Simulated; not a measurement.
Pd:
```yaml
crystal:
  lattice:
    - [0.00000, 2.84196, 2.84196]
    - [2.84196, 0.00000, 2.84196]
    - [2.84196, 2.84196, 0.00000]
  atoms:
    - { symbol: Pd, position: [0.00000, 0.00000, 0.00000] }
    - { symbol: Pd, position: [0.25000, 0.25000, 0.25000] }
```

Relaxed with PBEsol. Special points in fractions of this cell's reciprocal vectors: Γ (0.000, 0.000, 0.000); X (0.500, 0.000, 0.500); U (0.625, 0.250, 0.625); K (0.375, 0.375, 0.750); L (0.500, 0.500, 0.500); W (0.500, 0.250, 0.750).

**Question.** List the band energies nearest the Fermi level at these points for plane-wave PAW PBEsol with spin–orbit coupling.

**Answer.** In eV from the Fermi level; about four levels below and three above (degenerate sets whole), none deeper than 8.9 eV; … stands for higher levels left out; points with the same levels are listed once.

```tsv
k	below	above
Γ	-0.15 -0.15 -0.15 -0.15	11.64 11.64 …
X	-0.15 -0.15 -0.15 -0.15	1.95 1.95 1.95 1.95
U	-1.83 -1.83 -0.08 -0.08	0.13 0.13 1.82 1.82
L	-0.31 -0.31 -0.21 -0.21	1.35 1.35 8.51 8.51
W	-1.99 -1.99 -1.97 -1.97	0.04 0.04 0.17 0.17
```

Space group Fd-3m (diamond). The start of the workflow was typed in or built on a structure type; neither database checked (COD, Materials Project) lists it. It is not the phase usual at ambient conditions (space group No. 225). The PBEsol relaxation kept the symmetry of its start. At this level the phase is mechanically unstable. No spin polarisation was allowed.

Potentials: the earlier of the program's two PAW sets. The files were generated under PBE; for other functionals the program regenerates the frozen cores, and for LDA and PBEsol the local potential too.
